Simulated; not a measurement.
W₂CCl₂:
```xyz
5
Lattice="3.0905 0.0000 0.0000 -1.5452 2.6764 0.0000 0.0000 0.0000 39.0000" Properties=species:S:1:pos:R:3 pbc="T T F"
Cl     0.0000     0.0000    16.4490
W      1.5452     0.8921    18.3278
C      0.0000     0.0000    19.5000
W      0.0000     1.7843    20.6722
Cl     0.0000     0.0000    22.5510
```
Free-standing layer in the xy plane with vacuum along z and no interaction between images.

Relaxed with r²SCAN+D4. Special points in fractions of this cell's reciprocal vectors: Γ (0.000, 0.000, 0.000); M (0.500, 0.000, 0.000); K (0.333, 0.333, 0.000).

List the band energies nearest the Fermi level at these points for r²SCAN+D4 in a plane-wave PAW code.

In eV from the Fermi level; about four levels below and three above (degenerate sets whole), none deeper than 8.9 eV; points with the same levels are listed once.

```tsv
k	below	above
Γ	-1.16 -1.16 -0.45 -0.45	1.46 1.46 2.06
M	-5.12 -4.61 -4.30 -4.03	0.41 1.26 1.39
K	-6.17 -6.17 -4.88 -2.02 -2.02	0.55 0.91 0.91
```

Space group P-3m1 (M2XT2 MXene (hcp sites)-type). The layer was typed in or built on a layer type; whether it exists free-standing was not checked. The r²SCAN+D4 relaxation kept the symmetry of its start; its stability against distortions is not shown here. The run is not spin-polarised. Scalar-relativistic: spin–orbit coupling is off unless named, which matters more the heavier the elements.

Potentials: the later of the program's two PAW sets.
